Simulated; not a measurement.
# Varying the input for BaMg3

All trials start from this input:

```yaml
crystal:
  lattice:
    - [3.675674, 0.0, 0.0]
    - [0.0, 5.260309, 0.0]
    - [0.0, 0.0, 6.795431]
  atoms:
    - { symbol: Ba, position: [0.0, 0.0, 0.159343] }
    - { symbol: Mg, position: [0.5, 0.0, 0.659005] }
    - { symbol: Mg, position: [0.5, 0.5, 0.405452] }
    - { symbol: Mg, position: [0.0, 0.5, 0.7762] }
basis:
  ecutwfc: 420
kpoints:
  mp_grid: { grid: [4, 4, 2] }
hamiltonian:
  xc: pbe
scf:
  occupations: { method: gaussian, width: 0.1 }
output:
  forces: true
  stress: true
  eigenvalues: true
```

Command:

```bash
dft run input.yaml --threads 1 --pin off --max-ram 1331MiB --backend cpu --events-out ev --progress --plain --runs-dir out
```

The run converges in 8 SCF iterations on 18 irreducible k-points: pressure -0.04 GPa, largest force 0.217 eV/Å, no gap.

Settings here are deliberately varied, not converged. Each trial's input is given as a difference from the reference's; energies are extrapolated to zero smearing where there is one, and pressure is positive in compression. Charged cells sit in a uniform background, and their pressures hang on that convention.

Trial 1:

```diff
 basis:
-  ecutwfc: 420
+  ecutwfc: "19 Ha"
 hamiltonian:
-  xc: pbe
+  xc: pw92
+  dispersion: d3bj
```

The run converges in 7 SCF iterations on 18 irreducible k-points: pressure -2.97 GPa, largest force 0.184 eV/Å, no gap. It warns that the dispersion damping is borrowed from another functional.

Trial 2:

```diff
 basis:
-  ecutwfc: 420
+  ecutwfc: 300
 hamiltonian:
+  dispersion: d3bj
```

The run converges in 7 SCF iterations on 18 irreducible k-points: pressure -1.23 GPa, largest force 0.216 eV/Å, no gap. It warns that the cutoff lies under the recommended one, 420 eV for these potentials.

Trial 3:

```diff
+total_charge: 0.1
 kpoints:
-  mp_grid: { grid: [4, 4, 2] }
+  mp_grid: { grid: [1, 1, 1], shift: [0.25, 0.25, 0.25] }
 hamiltonian:
-  xc: pbe
+  xc: blyp
 scf:
-  occupations: { method: gaussian, width: 0.1 }
+  occupations: { method: gaussian, width: 0.12 }
```

The run converges in 8 SCF iterations on 1 irreducible k-point: pressure 1.44 GPa (with the neutralising background of the charged cell), largest force 0.687 eV/Å, no gap. Forces of BLYP on these PAW sets can be off by 10 %.

Trial 4:

```diff
 basis:
-  ecutwfc: 420
+  xc_grid: 3
 kpoints:
-  mp_grid: { grid: [4, 4, 2] }
+  mp_grid: { grid: [2, 4, 1] }
 scf:
+  convergence: { dr2_threshold: "1e-13 eV" }
```

The run converges in 13 SCF iterations on 6 irreducible k-points: energy 20.5 meV per atom below the reference, pressure -0.79 GPa, largest force 0.325 eV/Å, no gap.

Timing: 5 timed runs behind this (inputs of 4 atoms) needed 3.3 to 11 s of wall time each (median 9.5 s), on one thread (processor not recorded). Of these: BLYP single point, 3.3 s; PBE+D3(BJ) single point, 6 s; PBE single point (2 runs), 9.5 to 11 s each. Each time covers all that its run computed. The program was a development build.
